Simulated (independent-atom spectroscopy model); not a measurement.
## LiV₂O₃F: electron backscattering and penetration

Material: LiV₂O₃F, density 3.73 g/cm³ (from a DFT-relaxed cell). Monte Carlo simulation with 6000 electron tracks, free-atom Dirac elastic cross sections and the Joy-Luo stopping power; no straggling, secondaries or channelling.

Beam tilt 45° from the normal.

| beam (keV) | backscatter coefficient | mean exit energy / beam energy | depth holding 99 % of tracks (nm) | median deposition depth (nm) | radius holding 90 % of exits (nm) |
| --- | --- | --- | --- | --- | --- |
| 3 | 0.29 | 0.66 | 95 | 28 | 61 |
| 5 | 0.30 | 0.66 | 210 | 64 | 150 |
| 25 | 0.29 | 0.68 | 3300 | 1000 | 2300 |

Run: 0.90 s of CPU time on 1 thread of Intel(R) Xeon(R) Processor @ 2.60GHz (shared host), peak memory 0.87 GiB.
